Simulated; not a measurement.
In the unnamed program at the PBEsol level (PAW), ScTi$_{3}$N in the anti-perovskite structure (Pm-3m) relaxes to a = 4.197 Å. Sc has 12 nearest neighbours from 2.97 Å (cuboctahedral); N has 6 nearest neighbours from 2.10 Å (octahedral). Its formation energy from the elements is -71 kJ/mol of atoms, with no fitted shifts.

Electronic character: metallic (no gap). The magnetic state found is non-magnetic (starting moments vanished).

An equation-of-state fit gives a bulk modulus of 146 GPa. The relaxed-ion elastic constants in GPa are C11 = 216, C12 = 111, C44 = 80.1. The elastic constants imply a Debye temperature near 522 K. The highest mode at Γ lies at 554 cm⁻¹.

The start of the workflow was typed in or built on a structure type; neither database checked (COD, Materials Project) lists it. Whether it is the stable phase at ambient conditions was not checked. The PBEsol relaxation kept the symmetry of its start; its stability against distortions is not shown here. The workflow began spin-polarised and lost its moments. As this level gives no gap, shear constants depend on the k-mesh and smearing (Fermi–Dirac, 0.1 eV here). As this level gives no gap, phonon frequencies hold no LO–TO term and depend on the k-mesh and smearing (Fermi–Dirac, 0.1 eV here). The references are the lowest solids computed at this level, not always the standard phases (solids in place of the gases).

Potentials: the earlier of the program's two PAW sets. The files were generated under PBE; for other functionals the program regenerates the frozen cores, and for LDA and PBEsol the local potential too.
